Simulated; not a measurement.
MgS:
```
CELL_PARAMETERS angstrom
      4.02822     0.00000     0.00000
     -2.01411     3.48854     0.00000
      0.00000     0.00000     6.45613
ATOMIC_POSITIONS crystal
  Mg 0.66667 0.33333 0.49719
  Mg 0.33333 0.66667 0.99719
  S  0.33333 0.66667 0.37780
  S  0.66667 0.33333 0.87780
```

Relaxed with r²SCAN.

Task: Give charges and volumes of the independent atoms from Bader basins, plane-wave PAW r²SCAN.

Result: 

```tsv
atom	Bader charge (e)	Bader volume (Å³)
Mg1	+1.68	6.3
S3	-1.68	39.0
```

Space group P6_3mc (wurtzite). The first step of the workflow began from a Materials Project structure, measured or hypothetical; the Crystallography Open Database copy checked does not list it. COD files the formula under space group No. 225, so this cell is another polymorph or a model. Its standing as an ambient phase is unchecked. Symmetry was held in the r²SCAN relaxation; whether a distortion lowers the energy is not shown.

Potentials: the later of the program's two PAW sets.
